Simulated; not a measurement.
FePt:
```xyz
2
Lattice="2.7291 0.0000 0.0000 0.0000 2.7291 0.0000 0.0000 0.0000 3.7628" Properties=species:S:1:pos:R:3 pbc="T T T"
Fe     0.0000     0.0000     0.0000
Pt     1.3645     1.3645     1.8814
```
The run started spin-polarised and ended ferromagnetic.

Relaxed with PBE.

### Question
Which orbitals make up the states near the Fermi level in PBE (plane waves, PAW)?

### Answer
Within 0.5 eV of the Fermi level: Fe 3d 65 %, Pt 5d 23 %. Projections are on Löwdin-orthogonalised atomic valence shells; empty p or d shells of many metals are not among them.

### Question
Tabulate the density of states.

### Answer
States/eV per cell of 2 atoms, in 0.25 eV bins, energy from the Fermi level.

| E (eV) | total | Pt 5d | Fe 3d | Pt 6s |
|---|---|---|---|---|
| -7.85 | 0.24 | 0.01 | 0.00 | 0.14 |
| -7.60 | 0.29 | 0.03 | 0.00 | 0.17 |
| -7.35 | 0.33 | 0.04 | 0.01 | 0.18 |
| -7.10 | 0.36 | 0.05 | 0.01 | 0.20 |
| -6.85 | 0.42 | 0.08 | 0.02 | 0.21 |
| -6.60 | 0.58 | 0.18 | 0.05 | 0.23 |
| -6.35 | 0.92 | 0.40 | 0.11 | 0.26 |
| -6.10 | 1.37 | 0.74 | 0.18 | 0.27 |
| -5.85 | 1.91 | 1.18 | 0.25 | 0.24 |
| -5.60 | 2.38 | 1.52 | 0.36 | 0.17 |
| -5.35 | 2.82 | 1.86 | 0.51 | 0.14 |
| -5.10 | 2.72 | 1.86 | 0.55 | 0.12 |
| -4.85 | 2.49 | 1.82 | 0.48 | 0.10 |
| -4.60 | 2.92 | 2.12 | 0.59 | 0.13 |
| -4.35 | 2.31 | 1.61 | 0.54 | 0.07 |
| -4.10 | 2.43 | 1.66 | 0.58 | 0.09 |
| -3.85 | 2.85 | 1.87 | 0.77 | 0.09 |
| -3.60 | 2.91 | 1.70 | 0.96 | 0.11 |
| -3.35 | 3.11 | 1.57 | 1.30 | 0.09 |
| -3.10 | 3.72 | 1.63 | 1.84 | 0.09 |
| -2.85 | 3.40 | 1.41 | 1.76 | 0.09 |
| -2.60 | 3.16 | 1.26 | 1.70 | 0.07 |
| -2.35 | 3.78 | 1.72 | 1.86 | 0.07 |
| -2.10 | 3.28 | 1.63 | 1.46 | 0.06 |
| -1.85 | 2.86 | 1.42 | 1.24 | 0.06 |
| -1.60 | 2.25 | 1.06 | 0.98 | 0.05 |
| -1.35 | 2.68 | 1.11 | 1.34 | 0.05 |
| -1.10 | 3.18 | 1.12 | 1.77 | 0.04 |
| -0.85 | 3.02 | 1.26 | 1.47 | 0.04 |
| -0.60 | 3.31 | 1.22 | 1.84 | 0.05 |
| -0.35 | 1.93 | 0.47 | 1.25 | 0.05 |
| -0.10 | 1.48 | 0.31 | 0.97 | 0.05 |
| 0.15 | 1.17 | 0.25 | 0.73 | 0.05 |
| 0.40 | 1.35 | 0.26 | 0.91 | 0.05 |
| 0.65 | 2.51 | 0.41 | 1.89 | 0.05 |
| 0.90 | 2.56 | 0.48 | 1.86 | 0.06 |
| 1.15 | 2.55 | 0.48 | 1.84 | 0.07 |
| 1.40 | 2.54 | 0.37 | 1.94 | 0.07 |
| 1.65 | 2.20 | 0.31 | 1.65 | 0.08 |
| 1.90 | 0.73 | 0.13 | 0.33 | 0.09 |
| 2.15 | 0.78 | 0.16 | 0.27 | 0.13 |
| 2.40 | 0.66 | 0.11 | 0.20 | 0.11 |
| 2.65 | 0.63 | 0.09 | 0.17 | 0.10 |
| 2.90 | 0.63 | 0.08 | 0.16 | 0.10 |
| 3.15 | 0.60 | 0.07 | 0.13 | 0.10 |
| 3.40 | 0.56 | 0.06 | 0.11 | 0.09 |
| 3.65 | 0.53 | 0.05 | 0.09 | 0.08 |
| 3.90 | 0.50 | 0.04 | 0.07 | 0.08 |
| 4.15 | 0.47 | 0.04 | 0.06 | 0.07 |
| 4.40 | 0.44 | 0.03 | 0.05 | 0.06 |
| 4.65 | 0.42 | 0.03 | 0.04 | 0.06 |

Space group P4/mmm (L1₀ or tetragonal B2). The PBE relaxation kept the symmetry of its start. The final state is ferromagnetic, chosen from 5 collinear starts compared on coarse meshes (ties went to the first, and starts can fall back to one state), not a proven ground state. Textbook magnetic order: ferromagnetic. Spin–orbit coupling is left out wherever it is not named.

Potentials: the earlier of the program's two PAW sets.
